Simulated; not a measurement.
One crystal and one scan (frozen-phonon scan) at two levels, PBE (plane waves to 420 eV, PAW, scalar-relativistic) and PBEsol (plane waves to 420 eV, PAW, scalar-relativistic), each from its own relaxed cell and on its own mesh. The cell shown is that of PBE.

Relaxed hypothetical NbP (CsCl type):

```
CELL_PARAMETERS angstrom
      6.21982     0.00000     0.00000
      3.10991     3.10991     0.00000
      0.00000     0.00000     3.10991
ATOMIC_POSITIONS crystal
  Nb 0.00000 0.00000 0.00000
  Nb 0.50000 0.00000 0.00000
  P  0.00000 0.50000 0.50000
  P  0.50000 0.50000 0.50000
```

A phonon eigenvector at M = (0.5, 0.5, 0.0) is frozen into this cell: atom i moves by Q times the vector below, so Q is the largest atomic displacement, in Å. The cell is held. It is one choice among 2 degenerate patterns. The vector shown is that of PBE. The scan of PBEsol follows its own eigenvector, in which the P atoms move by 0.667 Q instead of 0.257 Q. (q is in reciprocal vectors of the primitive cell; the cell shown is doubled to hold the pattern.)

```
atom       x       y      z
----  ------  ------  -----
Nb1    0.000  -1.000  0.000
Nb2    0.000   1.000  0.000
P3    -0.257   0.000  0.000
P4     0.257   0.000  0.000
```

NbP is run without spin polarisation. NbP was placed on the CsCl prototype; in this space group it isn't among the measured cells at hand, so it is a hypothetical phase, unless it forms under other conditions. NbP was relaxed with its symmetry unable to fall. With partly filled bands, energies and forces of such displacements shift with the k mesh and the smearing. Percentages come from the unrounded values. Both scans cover Q from -0.280 to 0.280 Å.

Results of PBE:

Lattice constant a (Å): 3.110
Energy at Q = 0.280 Å (meV/cell): 863
Harmonic wavenumber from the curvature (finite differences) (cm⁻¹ (negative: imaginary)): 164
Space group of the distorted cell: Cmmm (No. 65), lowered from Pm-3m
Symmetry of the curve: even: the same for both signs
Shape of the curve: a single well with its minimum at or next to zero displacement

Q: What does PBEsol give for the same quantities?

A: 
| quantity | PBEsol | PBE − PBEsol |
|---|---|---|
| Lattice constant a (Å) | 3.079 | +0.031 (+1.0 %) |
| Energy at Q = 0.280 Å (meV/cell) | 1004 | -141 (-14 %) |
| Harmonic wavenumber from the curvature (finite differences) (cm⁻¹ (negative: imaginary)) | 174 | -10 (-6 %) |

PBE gives the higher value for: lattice constant a. PBE gives the lower value for: energy at Q = 0.280 Å; harmonic wavenumber from the curvature. Both give the same space group of the distorted cell: Cmmm (No. 65), lowered from Pm-3m. Neither level is exact. The energies at Q = 0.280 Å belong to different displacement patterns, as the P atoms move further in that of PBEsol, so their difference isn't the functional's effect at equal displacements.

(A displaced cell: forces are minus the slopes of the energy, force constants its curvatures, and phonons follow from these.)
